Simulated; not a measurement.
Geometry optimisation: input, command and trajectory.

```yaml
crystal:
  lattice:
    - [0.0, 2.3669347486, -2.3669347486]
    - [4.7338694971, 0.0, 0.0]
    - [-2.3669347486, -4.7338694971, -2.3669347486]
  atoms:
    - { symbol: Zn, position: [0.3333333333, 0.3333333333, 0.6666666667] }
    - { symbol: Zn, position: [0.6666666667, 0.6666666667, 0.3333333333] }
    - { symbol: Ba, position: [0.0, 0.0, 0.0] }
basis:
  ecutwfc: 420
kpoints:
  mp_grid: { grid: [12, 12, 12] }
hamiltonian:
  xc: pbe
scf:
  occupations: { method: gaussian, width: 0.1 }
output:
  forces: true
  stress: true
  eigenvalues: true
relax:
  adjacent_minimum: "off"
  f_tol: 0.015
  max_steps: 60
  cell: { stress_tol: 0.15 }
```

```bash
dft run input.yaml --threads 1 --pin off --max-ram 2560MiB --backend cpu --events-out ev --progress --plain --runs-dir out
```

Method: DFT PBE, scalar-relativistic, plane waves, PAW.

Of 12 frames 9 are shown, positions in Å and forces in eV/Å; the SCF threshold varies from step to step. Steps run on the plane waves of an earlier cell, with a Pulay correction in the pressure. The basis is chosen afresh for the last frame, the zero of the energies, and at times for earlier ones too; energy and pressure step there, also at an unchanged geometry. Here that happened at step 8 (-3 meV/atom, 0.2 GPa); the frames before carry an error of that size.

```xyz
3
Lattice="0.0000 2.3669 -2.3669 4.7339 0.0000 0.0000 -2.3669 -4.7339 -2.3669" Properties=species:S:1:pos:R:3:forces:R:3 pbc="T T T" step=1 free_energy_over_end_meV_per_atom=122.95 pressure_GPa=1.08
Zn    0.0000   -2.3669   -2.3669    0.0000    0.2468    0.2468
Zn    2.3669    0.0000   -2.3669    0.0000   -0.2468   -0.2468
Ba    0.0000    0.0000    0.0000    0.0000    0.0000    0.0000
3
Lattice="0.0000 2.4764 -2.4764 4.7000 0.0000 0.0000 -2.3500 -4.7446 -2.2682" Properties=species:S:1:pos:R:3:forces:R:3 pbc="T T T" step=2 free_energy_over_end_meV_per_atom=84.32 pressure_GPa=0.57
Zn    0.0000   -2.2819   -2.2819    0.0000    0.0586    0.0586
Zn    2.3500    0.0137   -2.4627    0.0000   -0.0586   -0.0586
Ba    0.0000    0.0000    0.0000    0.0000    0.0000    0.0000
3
Lattice="0.0000 2.5899 -2.5899 4.5303 0.0000 0.0000 -2.2652 -4.8394 -2.2495" Properties=species:S:1:pos:R:3:forces:R:3 pbc="T T T" step=3 free_energy_over_end_meV_per_atom=54.19 pressure_GPa=0.34
Zn    0.0000   -2.2663   -2.2663    0.0000   -0.0082   -0.0082
Zn    2.2652    0.0168   -2.5731    0.0000    0.0082    0.0082
Ba    0.0000    0.0000    0.0000    0.0000    0.0000    0.0000
3
Lattice="0.0000 2.7323 -2.7323 4.0689 0.0000 0.0000 -2.0344 -5.1137 -2.3815" Properties=species:S:1:pos:R:3:forces:R:3 pbc="T T T" step=5 free_energy_over_end_meV_per_atom=11.05 pressure_GPa=-0.03
Zn    0.0000   -2.3051   -2.3051    0.0000   -0.0166   -0.0166
Zn    2.0344   -0.0764   -2.8087    0.0000    0.0166    0.0166
Ba    0.0000    0.0000    0.0000    0.0000    0.0000    0.0000
3
Lattice="0.0000 2.6886 -2.6886 3.9361 0.0000 0.0000 -1.9681 -5.2409 -2.5523" Properties=species:S:1:pos:R:3:forces:R:3 pbc="T T T" step=6 free_energy_over_end_meV_per_atom=4.29 pressure_GPa=-0.06
Zn    0.0000   -2.3578   -2.3578    0.0000   -0.0057   -0.0057
Zn    1.9681   -0.1944   -2.8831    0.0000    0.0057    0.0057
Ba    0.0000    0.0000    0.0000    0.0000    0.0000    0.0000
3
Lattice="0.0000 2.6929 -2.6929 3.8651 0.0000 0.0000 -1.9325 -5.2751 -2.5821" Properties=species:S:1:pos:R:3:forces:R:3 pbc="T T T" step=7 free_energy_over_end_meV_per_atom=3.41 pressure_GPa=0.05
Zn    0.0000   -2.3708   -2.3708    0.0000    0.0033    0.0033
Zn    1.9325   -0.2113   -2.9043    0.0000   -0.0033   -0.0033
Ba    0.0000    0.0000    0.0000    0.0000    0.0000    0.0000
3
Lattice="0.0000 2.6929 -2.6929 3.8651 0.0000 0.0000 -1.9325 -5.2751 -2.5821" Properties=species:S:1:pos:R:3:forces:R:3 pbc="T T T" step=8 free_energy_over_end_meV_per_atom=0.48 pressure_GPa=0.26
Zn    0.0000   -2.3708   -2.3708    0.0000    0.0034    0.0034
Zn    1.9325   -0.2113   -2.9043    0.0000   -0.0034   -0.0034
Ba    0.0000    0.0000    0.0000    0.0000    0.0000    0.0000
3
Lattice="0.0000 2.7185 -2.7185 3.8401 0.0000 0.0000 -1.9200 -5.3096 -2.5910" Properties=species:S:1:pos:R:3:forces:R:3 pbc="T T T" step=10 free_energy_over_end_meV_per_atom=0.11 pressure_GPa=0.00
Zn    0.0000   -2.3752   -2.3752    0.0000   -0.0170   -0.0170
Zn    1.9200   -0.2159   -2.9344    0.0000    0.0170    0.0170
Ba    0.0000    0.0000    0.0000    0.0000    0.0000    0.0000
3
Lattice="0.0000 2.7183 -2.7183 3.8438 0.0000 0.0000 -1.9219 -5.3066 -2.5883" Properties=species:S:1:pos:R:3:forces:R:3 pbc="T T T" step=12 free_energy_over_end_meV_per_atom=0.00 pressure_GPa=0.00
Zn    0.0000   -2.3799   -2.3799    0.0000    0.0001    0.0001
Zn    1.9219   -0.2084   -2.9267    0.0000   -0.0001   -0.0001
Ba    0.0000    0.0000    0.0000    0.0000    0.0000    0.0000
```

It took 3.1 min on 1 thread of Intel(R) Xeon(R) 6975P-C (Granite Rapids), on a shared host, peak memory 0.71 GiB.